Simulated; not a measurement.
A starting guess for HfGeS₄:

```
CELL_PARAMETERS angstrom
     -4.23800     4.23800     3.85710
      4.23800    -4.23800     3.85710
      4.23800     4.23800    -3.85710
ATOMIC_POSITIONS crystal
  Hf 0.00000 0.00000 0.00000
  Hf 0.75000 0.25000 0.50000
  Ge 0.25000 0.75000 0.50000
  Ge 0.50000 0.50000 0.00000
  S  0.13409 0.31920 0.81489
  S  0.06920 0.75431 0.68511
  S  0.50431 0.31920 0.18511
  S  0.06920 0.38409 0.31489
  S  0.61591 0.93080 0.68511
  S  0.68080 0.86591 0.18511
  S  0.24569 0.93080 0.31489
  S  0.68080 0.49569 0.81489
```

Problem. What pressure and largest force component does PBE in a plane-wave PAW code find here?

Solution. 0.0 GPa and 2.88 eV/Å.

Problem. Cell and atoms are relaxed under the start's symmetry. What changes?

Solution. The volume shrinks by 4.2 % and the energy changes by -248 meV/atom; space group I4_1/amd. Structure at the end of this first relaxation, on a coarse k-mesh:
```
CELL_PARAMETERS angstrom
     -4.17425     4.17425     3.80844
      4.17425    -4.17425     3.80844
      4.17425     4.17425    -3.80844
ATOMIC_POSITIONS crystal
  Hf 0.00000 0.00000 0.00000
  Hf 0.75000 0.25000 0.50000
  Ge 0.25000 0.75000 0.50000
  Ge 0.50000 0.50000 0.00000
  S  0.10197 0.28638 0.81559
  S  0.03638 0.72079 0.68441
  S  0.47079 0.28638 0.18441
  S  0.03638 0.35197 0.31559
  S  0.64803 0.96362 0.68441
  S  0.71362 0.89803 0.18441
  S  0.27921 0.96362 0.31559
  S  0.71362 0.52921 0.81559
```

The start of the workflow was typed in or built on a structure type; neither database checked (COD, Materials Project) lists it. Whether it is the stable phase at ambient conditions was not checked. Symmetry was held in the PBE relaxation; whether a distortion lowers the energy is not shown. The run is not spin-polarised. Spin–orbit coupling is left out wherever it is not named.

Potentials: the earlier of the program's two PAW sets.
